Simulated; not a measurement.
Task: Each is relaxed and computed with LDA in a plane-wave PAW code. Which is the only one with a gap?
(A) GaAs, P4/mmm (Ga on 1b, As on 1a)
(B) GaN, zinc blende
(C) GaSb, Immm (Ga on 2c, Sb on 2a)
(D) Ga2BiAs, P-4m2 (Ga on 2g, Bi on 1a, As on 1c)

Result: B, GaN, zinc blende. GaN: gap 1.96 eV (direct); GaAs: metal; Ga2BiAs: metal; GaSb: metal. Not the usual ambient phase: GaN, zinc blende (wurtzite is); GaAs, P4/mmm (Ga on 1b, As on 1a); GaSb, Immm (Ga on 2c, Sb on 2a). Standing as an ambient phase not checked: Ga2BiAs, P-4m2 (Ga on 2g, Bi on 1a, As on 1c). All cells were relaxed under the symmetry of their starts (and spin orders); stability against distortions was not tested throughout. Scalar-relativistic: spin–orbit coupling is off unless named, which matters more the heavier the elements.

Potentials: the later of the program's two PAW sets.
